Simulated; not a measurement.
Input file for the program:

Input:
```yaml
crystal:
  lattice:
    - [-1.600807838, 1.600807838, 3.9093255139]
    - [1.600807838, -1.600807838, 3.9093255139]
    - [1.600807838, 1.600807838, -3.9093255139]
  atoms:
    - { symbol: Mo, position: [0.0, 0.0, 0.0] }
    - { symbol: Si, position: [0.3352741742, 0.3352741742, 0.0] }
    - { symbol: Si, position: [0.6647258258, 0.6647258258, 0.0] }
kpoints:
  mp_grid: { grid: [18, 18, 18] }
  band_path:
    path:
      - [[0.0, 0.0, 0.0], [0.0, 0.0, 0.5], [0.25, 0.25, 0.25], [0.0, 0.5, 0.0], [0.0, 0.0, 0.0], [0.5, 0.5, -0.5], [0.2919193698, 0.7080806302, -0.2919193698]]  # Γ-X-P-N-Γ-M-S
      - [[-0.2919193698, 0.2919193698, 0.2919193698], [0.0, 0.0, 0.0]]  # S_0-Γ
      - [[0.0, 0.0, 0.5], [-0.0838387396, 0.0838387396, 0.5]]  # X-R
      - [[0.5, 0.5, -0.0838387396], [0.5, 0.5, -0.5]]  # G-M
    npoints: 12
hamiltonian:
  xc: r2scan
  pseudopotentials: { kind: paw }
scf:
  n_extra_bands: 8
  convergence: { dr2_threshold: 0.0000000001 }
  occupations: { method: gaussian, width: 0.05 }
checkpoint: { write: metal.run }
output:
  forces: true
  stress: true
  eigenvalues: true
  cutoff_correction: 700 eV
  dos:
    e_range: [-15.0, 12.0]
    de: 0.05
    nscf_kmesh: { grid: [27, 27, 27] }
    projected: { site_lists: { cell: [Mo, Si] } }
```

Output (shortened):

```
Pseudopotential: Mo, paw, valence charge 14
Pseudopotential: Si, paw, valence charge 4
Functional definition: r2SCAN
Crystal: 3 atoms, lattice volume = 40.072 Å³
Basis set: ecut = 500 eV, 1023 PW (Γ), exchange–correlation on 144×144×144 points (64 copies of the dense FFT grid, shifted against one another)
Bands: 19, of which v1, the nominal top of the filled ones, is band 11 counted from 1 (10 counted from 0)
Symmetry: 16 space group operations
Space group: I4/mmm (ITA 139), of the structure as read, at distance tolerance 3.4e-5 Å
k-points: 480 of 5832
SCF iter   1: F=—  HF=-6247.108254 eV  |F-HF|=—  |Δ(HF+E_count)|=         —  Δρ=7.84e-3  dr2=1.81e-2  dr2_τ=3.54e-2  ethr=1.77e-3  ⟨swp⟩=5.9  Hψ=50579  notcnv=0  defer=37
preconditioner: auto → Kerker (q_TF=auto, 2.469 Å⁻¹)
SCF iter   2: F=—  HF=-6247.145003 eV  |F-HF|=—  |Δ(HF+E_count)|=   3.67e-2  Δρ=4.93e-3  dr2=7.38e-3  dr2_τ=1.33e-4  ethr=8.25e-5  ⟨swp⟩=2.0  Hψ=19185  notcnv=0  defer=975
SCF iter   3: F=—  HF=-6247.144422 eV  |F-HF|=—  |Δ(HF+E_count)|=   5.81e-4  Δρ=6.87e-4  dr2=1.75e-4  dr2_τ=5.15e-5  ethr=3.36e-5  ⟨swp⟩=2.0  Hψ=14044  notcnv=0  defer=975
SCF iter   4: F=—  HF=-6247.144425 eV  |F-HF|=—  |Δ(HF+E_count)|=   2.56e-6  Δρ=2.33e-4  dr2=1.46e-5  dr2_τ=2.00e-6  ethr=7.97e-7  ⟨swp⟩=2.9  Hψ=14946  notcnv=0  defer=975
SCF iter   5: F=—  HF=-6247.144431 eV  |F-HF|=—  |Δ(HF+E_count)|=   6.59e-6  Δρ=6.33e-5  dr2=2.55e-6  dr2_τ=3.34e-7  ethr=6.65e-8  ⟨swp⟩=2.0  Hψ=11504  notcnv=0  defer=975
SCF iter   6: F=—  HF=-6247.144431 eV  |F-HF|=—  |Δ(HF+E_count)|=   5.82e-7  Δρ=2.30e-5  dr2=1.42e-7  dr2_τ=1.76e-8  ethr=1.16e-8  ⟨swp⟩=2.4  Hψ=11614  notcnv=0  defer=975
SCF iter   7: F=—  HF=-6247.144431 eV  |F-HF|=—  |Δ(HF+E_count)|=   3.08e-7  Δρ=9.10e-6  dr2=2.39e-8  dr2_τ=1.60e-9  ethr=6.47e-10  ⟨swp⟩=2.0  Hψ=11043  notcnv=0  defer=975
SCF iter   8: F=—  HF=-6247.144431 eV  |F-HF|=—  |Δ(HF+E_count)|=   6.18e-8  Δρ=1.16e-6  dr2=2.82e-10  dr2_τ=1.01e-11  ethr=1.09e-10  ⟨swp⟩=2.1  Hψ=11626  notcnv=0  defer=975
SCF iter   9: F=-6247.144431 eV  HF=-6247.144431 eV  |F-HF|=3.64e-12  |Δ(HF+E_count)|=   1.18e-9  Δρ=1.70e-7  dr2=7.98e-12  dr2_τ=3.23e-12  ethr=1.00e-12  ⟨swp⟩=9.3  Hψ=40118  notcnv=0
SCF 1 converged in 9 iterations: F = -6247.144431 eV  dr2 = 7.98e-12
NSCF: frozen V_eff on 112 k-points
NSCF: frozen V_eff on 1470 k-points
SCF converged after 9 iterations
Free energy (F): -6247.144431 eV
Harris-Foulkes:  -6247.144431 eV  (|F-HF|=3.64e-12)
Internal energy: -6247.144087 eV  (E = F + TS)
E sigma→0 (E₀):  -6247.144259 eV
Entropy (-TS):   -0.000344 eV (-0.115 meV/atom)
Estimated correction to a cutoff of 700 eV: -0.003662 eV
Fermi energy:    16.023356 eV
--- Per-component energies (eV) ---
  E_band       = -60.147250
  E_kinetic    = 530.740470
  E_local      = -1142.819147  (includes V_loc(G=0)·N_el)
  E_nonlocal   = 190.131230
  E_hartree    = 426.609591
  E_xc         = -286.078597
  E_vxc        = -363.278064  (∫ρ·V_xc dr)
  E_paw        = -4256.261613  (= ΣΔE_a)
  E_vpaw       = -149.720068  (= ΣTr[D̂ρ^β])
  E_aug_tail   = 0.000015  (compensation charges beyond the density's cutoff)
  E_vtau       = 21.579175  (kinetic-family band-sum trace: ∫τ·v_τ [+ j·A + Jᵃ·Aᵃ] dr)
  E_ewald      = -1709.091967
  E_core_change = -0.374070  (= ΣΔE_core)
  E_smearing   = -0.000344  (= −TS)
  E_closure    =  0.000000  (closes the sum)
  Σ components = -6247.144431   (vs F -6247.144431, Δ=0.00e0)
  [band-id]    e_kinetic+e_local+e_nonlocal+2·e_hartree+e_vxc+e_vpaw+e_augmentation_tail+e_vtau = -60.147207   (vs E_band -60.147250, Δ=4.29e-5)
--- Forces (eV/Å), atoms counted from 1 ---
  atom   1  Mo     0.00000000     0.00000000     0.00000000
  atom   2  Si     0.00000000     0.00000000    -0.00000194
  atom   3  Si     0.00000000     0.00000000     0.00000194
  max |Σ_I F_I| component: 4.16e-17 eV/Å
--- Stress (GPa, compression-positive) ---
        0.001904       0.000000       0.000000
        0.000000       0.001904       0.000000
        0.000000       0.000000      -0.001260
  P = ⅓ Tr σ = 0.0008 GPa (0.008 kbar)
--- Band table (eV; the first three rows and the last of 480) ---
  k-point 0: bands = ["-46.6027", "-20.0288", "-19.9400", "-19.9400", "1.8430", "9.2629", "12.5744", "12.9189", "13.2295", "13.2295", "16.3810", "19.4344", "19.5159", "19.7071", "19.7071", "20.4622", "21.4735", "21.4735", "27.3673"]
  k-point 1: bands = ["-46.6015", "-20.0271", "-19.9484", "-19.9470", "1.9449", "9.3528", "12.1336", "12.9415", "12.9673", "13.7007", "15.9880", "19.1627", "19.6059", "19.6387", "19.7634", "20.6857", "21.6815", "21.9825", "27.7612"]
  k-point 2: bands = ["-46.5979", "-20.0222", "-19.9721", "-19.9674", "2.2458", "9.6033", "11.5650", "12.3329", "13.0136", "14.2923", "15.0575", "18.6771", "19.5626", "19.8992", "19.9446", "20.9611", "22.4613", "22.9489", "26.5450"]
  k-point 479: bands = ["-46.6019", "-20.0580", "-19.9420", "-19.9420", "3.8935", "5.3308", "12.3933", "13.7735", "15.4233", "15.4233", "15.4770", "15.4770", "16.5262", "21.2011", "21.8515", "22.5471", "24.7138", "25.4063", "25.4063"]
```

Cost: around 4 core-minutes (rough) on shared cores.

The r²SCAN relaxation kept the symmetry of its start; of distortions, only those at the zone centre were tested. The run is not spin-polarised. Spin–orbit coupling is left out wherever it is not named.

Potentials: the later of the program's two PAW sets.

The program is a plane-wave DFT code.
